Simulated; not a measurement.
Simulated powder pattern, Mo Kα, λ = 0.71073 Å (kinematic, ideal powder, no thermal factors, no anomalous dispersion; the 30 strongest lines at most, above 1 %, up to 2θ = 45°):

```csv
2θ (°),I/Imax (%)
6.21,25
12.44,1.1
16.34,17
16.64,5.2
18.71,19
18.84,100
20.59,3.4
24.94,18
27.42,1.6
28.50,21
29.19,1.5
32.78,17
33.02,2.1
34.31,17
34.39,14
37.94,2.4
38.22,4.1
41.56,1.7
43.98,5.5
44.17,1.4
```

The pattern belongs to a structure relaxed with r²SCAN in a plane-wave PAW code.

**Question.** Which of these materials gives this?
A. Re2B, P6_3/mmc (B on 2c, Re on 2a, Re on 2d)
B. AlN, rock salt
C. AlV2C, P6_3/mmc (Al on 2c, V on 4f, C on 2a)
D. AlZnInO4, R3m (Pearson symbol hR7)

**Answer.** C, AlV2C, P6_3/mmc (Al on 2c, V on 4f, C on 2a)

**Question.** Give the lattice parameters.

**Answer.** a = 2.888 Å, c = 13.117 Å.

The cell was relaxed with r²SCAN under the symmetry of its start. The run is not spin-polarised.

Potentials: the earlier of the program's two PAW sets. The files were generated under PBE; for other functionals the program regenerates the frozen cores, and for LDA and PBEsol the local potential too.
